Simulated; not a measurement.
## Sensitivity of the gradients in BaTiO3 with hydrogen replacing O to the input

This input was run with an electronic-structure code:

```yaml
crystal:
  lattice:
    - [-4.006, 4.006, 4.006]
    - [4.006, -4.006, 4.006]
    - [4.006, 4.006, -4.006]
  atoms:
    - { symbol: Ba, position: [0.5, 0.5, 0.5] }
    - { symbol: Ba, position: [0.0, 0.0, 0.5] }
    - { symbol: Ba, position: [0.0, 0.5, 0.0] }
    - { symbol: Ba, position: [0.5, 0.0, 0.0] }
    - { symbol: Ti, position: [0.0, 0.0, 0.0] }
    - { symbol: Ti, position: [0.5, 0.5, 0.0] }
    - { symbol: Ti, position: [0.5, 0.0, 0.5] }
    - { symbol: Ti, position: [0.0, 0.5, 0.5] }
    - { symbol: H, position: [0.0, 0.25, 0.25], spin: 1.0 }
    - { symbol: O, position: [0.5, 0.75, 0.25] }
    - { symbol: O, position: [0.5, 0.25, 0.75] }
    - { symbol: O, position: [0.0, 0.75, 0.75] }
    - { symbol: O, position: [0.25, 0.0, 0.25] }
    - { symbol: O, position: [0.75, 0.5, 0.25] }
    - { symbol: O, position: [0.75, 0.0, 0.75] }
    - { symbol: O, position: [0.25, 0.5, 0.75] }
    - { symbol: O, position: [0.25, 0.25, 0.0] }
    - { symbol: O, position: [0.75, 0.75, 0.0] }
    - { symbol: O, position: [0.75, 0.25, 0.5] }
    - { symbol: O, position: [0.25, 0.75, 0.5] }
magnetization:
  spin_polarized: true
kpoints:
  mp_grid: { grid: [3, 3, 3] }
scf:
  occupations: { method: fermi_dirac, width: 0.01 }
  mixing: { preconditioner: local_kerker }
hamiltonian:
  xc: pbe
  pseudopotentials: { kind: paw }
output:
  forces: true
  stress: true
  populations: true
  efg:
    quadrupole_moments_barn: { Ba: 0.236, Ti: 0.247, H: 0.00285783, O: -0.02558 }
    contact_densities: true
```

It converged. Of its output the block on the nuclei alone is shown, without the SCF iterations, energies, forces and stress (one atom of each set):

```
--- PAW observables at the nuclei: V_zz in 10²¹ V/m², potentials from the cell's mean, atoms counted from 1 ---
  atom   1  Ba V_zz =    +6.116770   η = 0.0233   by run symmetry: allowed   C_q = +34.9051 MHz
            electrostatic potential = -9627.555426 V   contact ρ = 2065458.145869 e/Å³   contact ρ_s (e/Å³): all electrons +0.013297, valence +0.013102
  atom   5  Ti V_zz =    +5.420479   η = 0.0000   by run symmetry: allowed   C_q = +32.3735 MHz
            electrostatic potential = -2530.163955 V   contact ρ = 56788.588254 e/Å³   contact ρ_s (e/Å³): all electrons -0.102886, valence +0.108629
  atom   6  Ti V_zz =    -0.390565   η = 0.0000   by run symmetry: allowed   C_q = -2.3326 MHz
            electrostatic potential = -2530.362899 V   contact ρ = 56789.802483 e/Å³   contact ρ_s (e/Å³): all electrons -0.057992, valence +0.045213
  atom   9  H  V_zz =    +0.649449   η = 0.0000   by run symmetry: allowed   C_q = +0.0449 MHz
            electrostatic potential = -48.400847 V   contact ρ = 2.955837 e/Å³   contact ρ_s (e/Å³): all electrons -0.007430, valence -0.007437
  atom  10  O  V_zz =    +1.918131   η = 0.1236   by run symmetry: allowed   C_q = -1.1864 MHz
            electrostatic potential = -627.973537 V   contact ρ = 2157.374124 e/Å³   contact ρ_s (e/Å³): all electrons -0.003714, valence +0.002606
  atom  12  O  V_zz =    +3.998253   η = 0.0000   by run symmetry: allowed   C_q = -2.4730 MHz
            electrostatic potential = -627.696919 V   contact ρ = 2157.510043 e/Å³   contact ρ_s (e/Å³): all electrons -0.019975, valence -0.031331
  atom  13  O  V_zz =    +2.012896   η = 0.8380   by run symmetry: allowed   C_q = -1.2450 MHz
            electrostatic potential = -627.819221 V   contact ρ = 2157.442234 e/Å³   contact ρ_s (e/Å³): all electrons -0.008540, valence -0.014589
```

**Question.** Can these gradients be trusted, and how do they compare with a run on standard settings?

**Answer.** They agree with the standard run. Against the standard input the change is `scf.mixing.preconditioner`: not typed → local_kerker. A site carries the number of its first atom; V_zz in 10²¹ V/m².

```
site  V_zz standard  η standard  V_zz here  η here
  Ba           6.12        0.02       6.12    0.02
 Ti5           5.42        0.00       5.42    0.00
 Ti6          -0.39        0.00      -0.39    0.00
   H           0.65        0.00       0.65    0.00
 O10           1.92        0.12       1.92    0.12
 O12           4.00        0.00       4.00    0.00
 O13           2.01        0.84       2.01    0.84
```

All printed values agree. Mixing, solver and start steer the path to self-consistency, not the state that is reached here. SCF iterations: 16 and 16.

On the reference run: The defect repeats with the cell of 20 atoms, so it feels its images: sites between two images don't show the values beside a lone defect, and zeros or small values of η there can come from the images' arrangement. O carries a gradient in the pure host already, so the values there aren't the defect's effect alone. This high-symmetry form of BaTiO3 is unstable when cold, to polar off-centring of Ti. The symmetry of the cell holds that distortion back, wholly or in part, and it would change the field gradients, the more the larger the distortion. The defect cell has no gap above 0.1 eV on its mesh, so the values can hang on the smearing and the k-mesh. Without spin–orbit coupling (the program notes it for Ba) the gradients can shift by some per cent, and by up to a factor of two, as the program warns. The run lost most of its start moments on H; a state with other moments may lie lower. The neighbours have not yet relaxed around the defect (largest force 2.5 eV/Å), so a real crystal will differ.

Time and hardware: of two timed runs behind this (inputs of 20 atoms), the shorter needed 45 s of wall time and the longer 48 s, on one thread of Arm Neoverse V2. Launch command: `dft run input.yaml --threads 1 --pin off --max-ram 3072MiB --backend cpu --events-out ev --progress --plain --runs-dir out`. The machines were shared, and the program was a development build.
